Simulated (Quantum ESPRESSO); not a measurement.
**Electric field gradients in K$_{2}$NaGaF$_{6}$**

```xyz
10
Lattice="0.0000 4.2023 4.2023 4.2023 0.0000 4.2023 4.2023 4.2023 0.0000" Properties=species:S:1:pos:R:3 pbc="T T T"
K      6.3034     6.3034     6.3034
K      2.1011     2.1011     2.1011
Na     4.2023     4.2023     4.2023
Ga     0.0000     0.0000     0.0000
F      1.9268     4.2023     4.2023
F      6.4777     4.2023     4.2023
F      4.2023     1.9268     4.2023
F      4.2023     6.4777     4.2023
F      4.2023     4.2023     1.9268
F      4.2023     4.2023     6.4777
```
Geometry: a computed entry of the Materials Project; it was not checked against measured cells. It is K2NaGaF6 in Fm-3m; whether this form has been observed was not checked. Stability against distortions was not tested.

Computed: field gradients by a PBE PAW density (pw.x of a modified build of Quantum ESPRESSO, JTH datasets) with the all-electron reconstruction of Petrilli and co-workers, 30 Ha, k-mesh 5×5×5 through Γ.

| site | site symmetry | Vzz (a.u.) | η_Q | ∣C_Q∣ (MHz) |
|---|---|---|---|---|
| K (atoms 1, 2) | -43m | 0 | – | 0 (³⁹K) |
| Na (atom 3) | m-3m | 0 | – | 0 (²³Na) |
| Ga (atom 4) | m-3m | 0 | – | 0 (⁶⁹Ga) |
| F (atoms 5, 6, 7, 8, 9, 10) | 4mm | 0.918 | 0.00 | – |

Quadrupole moments taken as inputs (sizes, barn, from the tables of PySCF and pymatgen): ³⁹K 0.0585, ²³Na 0.104, ⁶⁹Ga 0.171.

Principal values are ordered |Vxx| ≤ |Vyy| ≤ |Vzz|, η = (Vxx − Vyy)/Vzz, and C_Q = eQVzz/h is given by its size. Cores are frozen. Against all-electron runs on small test molecules, this scheme's |Vzz| missed by −6 to +4 % (−29 % in KF) on F. The structure is static (0 K, no zero-point motion).
